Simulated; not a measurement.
TiO2:
```cif
data_O8Ti4
_chemical_formula_sum 'Ti4 O8'
_space_group_name_H-M_alt 'I41/amd :1'
_space_group_IT_number 141
_space_group_name_Hall 'I 4bw 2bw -1bw'
_cell_length_a 3.79916
_cell_length_b 3.79916
_cell_length_c 9.69815
_cell_angle_alpha 90.000
_cell_angle_beta 90.000
_cell_angle_gamma 90.000
loop_
_atom_site_label
_atom_site_type_symbol
_atom_site_symmetry_multiplicity
_atom_site_Wyckoff_symbol
_atom_site_fract_x
_atom_site_fract_y
_atom_site_fract_z
_atom_site_occupancy
Ti1 Ti 4 b 0.00000 0.00000 0.50000 1
O1 O 8 e 0.00000 0.00000 0.29352 1
```
(The calculation used a cell of 6 atoms; values per cell refer to that cell.)

Relaxed at zero pressure with plane-wave PAW PBE.

The volume is raised by 6 % and shape and atoms relax at that volume. What pressure results, and how do the axes share the change?

-9.3 GPa; a 1.2 %, b 1.2 %, c 3.5 %; the energy rises by 21 meV/atom.

The gap sampled on the k-mesh is 2.14 eV before. And after?

2.12 eV.

Give the new structure.


Space group I4₁/amd, origin choice 1 (No. 141); a = 3.8454 Å, b = 3.8454 Å, c = 10.0341 Å, α = 90.00°, β = 90.00°, γ = 90.00°

| atom | site | symmetry | x | y | z |
|---|---|---|---|---|---|
| Ti | 4b | -4m2 | 0.0000 | 0.0000 | 0.5000 |
| O | 8e | 2mm. | 0.0000 | 0.0000 | 0.2972 |

The phase is kept; no other phase was compared at this pressure.

Space group I4_1/amd (anatase). The PBE relaxation kept the symmetry of its start. No spin polarisation was allowed.

Potentials: the later of the program's two PAW sets.
